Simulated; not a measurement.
BaBrF:
Space group P4/nmm, origin choice 1 (No. 129); a = 4.5259 Å, b = 4.5259 Å, c = 7.4697 Å, α = 90.00°, β = 90.00°, γ = 90.00°

```json
[
 {"atom": "Ba", "site": "2c", "symmetry": "4mm", "x": "0.5000", "y": "0.0000", "z": "0.1902"},
 {"atom": "Br", "site": "2c", "symmetry": "4mm", "x": "0.0000", "y": "0.5000", "z": "0.3490"},
 {"atom": "F", "site": "2a", "symmetry": "-4m2", "x": "0.0000", "y": "0.0000", "z": "0.0000"}
]
```

Relaxed at zero pressure with the unnamed program at the r²SCAN level (PAW).

Question: The volume is raised by 6 % and shape and atoms relax at that volume. What pressure results, and how do the axes share the change?

Answer: -2.0 GPa; a 1.5 %, b 1.5 %, c 2.9 %; the energy rises by 10 meV/atom.

Question: The gap sampled on the k-mesh is 5.41 eV before. And after?

Answer: 5.49 eV.

Question: Give the new structure.

Answer: 
Space group P4/nmm, origin choice 1 (No. 129); a = b = 4.593 Å, c = 7.689 Å, α = β = γ = 90.00°

```json
[
 {"atom": "Ba", "site": "2c", "symmetry": "4mm", "x": "0.5000", "y": "0.0000", "z": "0.1857"},
 {"atom": "Br", "site": "2c", "symmetry": "4mm", "x": "0.0000", "y": "0.5000", "z": "0.3448"},
 {"atom": "F", "site": "2a", "symmetry": "-4m2", "x": "0.0000", "y": "0.0000", "z": "0.0000"}
]
```

The phase is kept; no other phase was compared at this pressure.

The workflow started from a Materials Project entry (that database holds measured and hypothetical structures alike); the Crystallography Open Database files this formula in space group No. 129, but the cells were not matched. Its standing as an ambient phase is unchecked. Symmetry was held in the r²SCAN relaxation; its stability against distortions is not shown here. Spin–orbit coupling is left out wherever it is not named.

Potentials: the later of the program's two PAW sets.
